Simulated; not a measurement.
NaNbCu2S4:
Space group Ama2 (No. 40); a = 7.236 Å, b = 17.338 Å, c = 5.395 Å, α = 90.00°, β = 90.00°, γ = 90.00°

```csv
atom,site,symmetry,x,y,z
Na,4b,m..,0.2500,0.3303,0.3961
Nb,4b,m..,0.2500,0.1155,0.7671
Cu,4a,..2,0.0000,0.0000,0.7499
Cu,4b,m..,0.2500,0.1076,0.2663
S,4b,m..,0.2500,0.2167,0.0300
S,8c,1,0.0040,0.3920,0.0146
S,4b,m..,0.2500,0.0042,0.0074
```
(The calculation used a cell of 16 atoms; values per cell refer to that cell.)

Relaxed at zero pressure with LDA (plane waves, PAW).

Q: The volume is raised by 9 % and shape and atoms relax at that volume. What pressure results, and how do the axes share the change?

A: -0.8 GPa; a 1.9 %, b 5.8 %, c 1.1 %; the energy rises by 6 meV/atom.

Q: The gap sampled on the k-mesh is 1.56 eV before. And after?

A: 1.68 eV.

Q: Give the new structure.

A: 
Space group Ama2 (No. 40); a = 7.371 Å, b = 18.345 Å, c = 5.456 Å, α = β = γ = 90.00°

```json
[
 {"atom": "Na", "site": "4b", "symmetry": "m..", "x": "0.2500", "y": "0.3281", "z": "0.3255"},
 {"atom": "Nb", "site": "4b", "symmetry": "m..", "x": "0.2500", "y": "0.1091", "z": "0.7774"},
 {"atom": "Cu", "site": "4a", "symmetry": "..2", "x": "0.0000", "y": "0.0000", "z": "0.7642"},
 {"atom": "Cu", "site": "4b", "symmetry": "m..", "x": "0.2500", "y": "0.1012", "z": "0.2755"},
 {"atom": "S", "site": "4b", "symmetry": "m..", "x": "0.2500", "y": "0.2042", "z": "0.0407"},
 {"atom": "S", "site": "8c", "symmetry": "1", "x": "0.0017", "y": "0.1012", "z": "0.5246"},
 {"atom": "S", "site": "4b", "symmetry": "m..", "x": "0.2500", "y": "0.0038", "z": "0.0136"}
]
```

The phase is kept; no other phase was compared at this pressure.

The workflow started from a Materials Project entry (that database holds measured and hypothetical structures alike); the Crystallography Open Database files this formula in space group No. 40, but the cells were not matched. Its standing as an ambient phase is unchecked. Symmetry was held in the LDA relaxation; whether a distortion lowers the energy is not shown. No spin polarisation was allowed. Scalar-relativistic: spin–orbit coupling is off unless named, which matters more the heavier the elements.

Potentials: the later of the program's two PAW sets.
